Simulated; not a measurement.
**LuMgAu: what a change of kpoints.mp_grid.grid, scf.mixing.algorithm, scf.mixing.beta does**

All numbers are calculated (PBE, no spin polarisation, no spin-orbit coupling; PAW set soft_2, 420 eV, k-mesh 3×3×4), not measured. These are the settings of the reference run.

Cell:

```
cell
1.0
     7.5194    0.0000    0.0000
    -3.7597   -6.5120    0.0000
     0.0000    0.0000   -8.0857
Lu Mg Au
6 6 6
Direct
  0.4096 0.0000 0.5000
  0.4096 0.0000 0.0000
  0.0000 0.4096 0.5000
  0.0000 0.4096 0.0000
  0.5904 0.5904 0.5000
  0.5904 0.5904 0.0000
  0.7504 0.0000 0.2500
  0.7504 0.0000 0.7500
  0.0000 0.7504 0.2500
  0.0000 0.7504 0.7500
  0.2496 0.2496 0.2500
  0.2496 0.2496 0.7500
  0.0000 0.0000 0.5000
  0.0000 0.0000 0.0000
  0.6667 0.3333 0.2500
  0.6667 0.3333 0.7500
  0.3333 0.6667 0.2500
  0.3333 0.6667 0.7500
```

The reference run of this cell is solved again as a single point with these keys changed:

| key | reference run | changed run |
| --- | --- | --- |
| kpoints.mp_grid.grid | [3, 3, 4] | [4, 4, 6] |
| scf.mixing.algorithm | not typed | anderson |
| scf.mixing.beta | not typed | 0.2 |

Problem. Does this change matter?

Solution. 

| quantity | reference run | changed run |
| --- | --- | --- |
| energy, changed less reference (meV an atom) | 0 | 10.7 |
| pressure (GPa) | 0.0 | 0.0 |
| largest force (eV/Å) | 0.02 | 0.04 |
| gap on the mesh (eV) | 0.00 | 0.00 |

The energy moves by 11 meV an atom (0.19 eV for the cell). It took 13 iterations from the trained starting density.

Caveats: a single point, atoms not relaxed again.

Of two timed runs behind this (inputs of 18 atoms), the shorter needed 12 s of wall time and the longer 28 s, on 8 threads of Arm Neoverse V2. Of these: PBE single point, 12 s. Launch command: `dft run input.yaml --threads 8 --pin off --max-ram 14336MiB --backend cpu --events-out ev --progress --plain --runs-dir out`. The hosts were shared, so the times are rough. The program was a development build.
